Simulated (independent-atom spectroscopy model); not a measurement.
# X-ray reflectivity of BaTiO₃ / WS₂ / Si

Simulated: specular X-ray reflectivity by Parratt recursion with Névot-Croce roughness and Henke factors; no beam divergence or background; θ is the grazing angle of incidence, not 2θ. Photon energy 17479.3 eV; layers from the top.

```
 layer  density (g/cm³)  thickness (nm)  roughness of its top (nm)
BaTiO₃             5.54            9.21                       0.86
   WS₂             7.01            2.84                       0.29
    Si             2.33       substrate                       0.22
```

(θ (°), log₁₀ R): (0.090, -0.02), (0.130, -0.13), (0.170, -0.56), (0.210, -2.21), (0.250, -1.86), (0.290, -1.78), (0.330, -2.33), (0.370, -3.65), (0.410, -2.86), (0.450, -2.79), (0.490, -3.22), (0.530, -4.16), (0.570, -3.89), (0.610, -3.77), (0.650, -4.15), (0.690, -4.92), (0.730, -4.62), (0.770, -4.48), (0.810, -4.68), (0.850, -4.83), (0.890, -4.71), (0.930, -4.67), (0.970, -4.75), (1.010, -4.84), (1.050, -4.89), (1.090, -4.95), (1.130, -5.05), (1.170, -5.19), (1.210, -5.32), (1.250, -5.45), (1.290, -5.60), (1.330, -5.76), (1.370, -5.89), (1.410, -5.99), (1.450, -6.06), (1.490, -6.09), (1.530, -6.09), (1.570, -6.09), (1.610, -6.10), (1.650, -6.12), (1.690, -6.15), (1.730, -6.19), (1.770, -6.25), (1.810, -6.33), (1.850, -6.41), (1.890, -6.51), (1.930, -6.62), (1.970, -6.74), (2.010, -6.85), (2.050, -6.96), (2.090, -7.06), (2.130, -7.14), (2.170, -7.20), (2.210, -7.24), (2.250, -7.27), (2.290, -7.29), (2.330, -7.32), (2.370, -7.36), (2.410, -7.40), (2.450, -7.45)

The reflectivity stays below one half from 0.17° on. Away from its ends the grid shows 5 minima deeper than 0.02 in log₁₀ R, and log₁₀ R is -7.5 at 2.45°.
